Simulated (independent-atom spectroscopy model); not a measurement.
# Ion backscattering of NdZn₂

Material: NdZn₂, density 7.1 g/cm³ (from a cell in the Crystallography Open Database). Calculated for a thin film: kinematic factor at the mean atomic weight, Rutherford cross section in the laboratory frame with L'Ecuyer screening, area = atoms × cross section. Energy loss, isotope splitting and nuclear resonances are left out, resolution is ideal, and atoms about as light as the ion give no peak.

Conditions: 1 MeV ⁴He ions, scattering angle 160°.

```tsv
energy (keV)	assignment	relative intensity	kinematic factor	cross section (b/sr)
788	Zn	50.4	0.7884	4.88
898	Nd	100.0	0.8979	19.3
```

Question: How do the shares of the listed intensity compare with the atomic fractions?

Answer: Nd: 66.5 % of the intensity, 33.3 % of the atoms; Zn: 33.5 % of the intensity, 66.7 % of the atoms. The Rutherford cross section grows roughly as Z².
